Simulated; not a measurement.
According to PBE in a plane-wave PAW code, ZrW$_{2}$ in the cubic Laves (MgCu2 type) structure (Fd-3m) relaxes to a = 7.654 Å. Against the elements it lies at -0.15 eV/atom, with no fitted shifts.

Electronic character: metallic (no gap).

The first step of the workflow began from a Materials Project structure, measured or hypothetical; the Crystallography Open Database files this formula in space group No. 227, but the cells were not matched. Its standing as an ambient phase is unchecked. Symmetry was held in the PBE relaxation; whether a distortion lowers the energy is not shown. The run is not spin-polarised. The references are the lowest solids computed at this level, not always the standard phases. Spin–orbit coupling is left out wherever it is not named.

Potentials: the later of the program's two PAW sets.
